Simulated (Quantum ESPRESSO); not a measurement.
```yaml
crystal:
  lattice:
    - [5.23281, 0.00000, 0.00000]
    - [-2.61640, 4.53175, 0.00000]
    - [0.00000, 0.00000, 8.53982]
  atoms:
    - { symbol: Si, position: [0.66667, 0.33333, 0.93756] }
    - { symbol: Si, position: [0.33333, 0.66667, 0.06244] }
    - { symbol: Si, position: [0.33333, 0.66667, 0.43756] }
    - { symbol: Si, position: [0.66667, 0.33333, 0.56244] }
    - { symbol: O, position: [0.00000, 0.50000, 0.00000] }
    - { symbol: O, position: [0.50000, 0.00000, 0.50000] }
    - { symbol: O, position: [0.50000, 0.50000, 0.00000] }
    - { symbol: O, position: [0.00000, 0.50000, 0.50000] }
    - { symbol: O, position: [0.50000, 0.00000, 0.00000] }
    - { symbol: O, position: [0.50000, 0.50000, 0.50000] }
    - { symbol: O, position: [0.66667, 0.33333, 0.75000] }
    - { symbol: O, position: [0.33333, 0.66667, 0.25000] }
```
The cell comes from the Materials Project (a computed structure). It is SiO2 in P6₃/mmc; whether this form has been observed was not checked. Stability against distortions was not tested.

With PBE (a modified build of Quantum ESPRESSO; gradients by PAW reconstruction on its ground state; JTH PAW datasets, 22.5 Ha):

```json
[
 {"quantity": "Vzz O1 (a.u.)", "PBE": "1.024"},
 {"quantity": "Vzz O2 (a.u.)", "PBE": "1.019"}
]
```

Cores are frozen. Against all-electron runs on small test molecules, this scheme's |Vzz| missed by −2 to +6 % on O.

Q: What does the LDA, on its own JTH datasets and the same geometry, give?

A: 
| quantity | LDA | LDA − PBE |
|---|---|---|
| Vzz O1 (a.u.) | 0.995 | -0.029 |
| Vzz O2 (a.u.) | 0.991 | -0.028 |
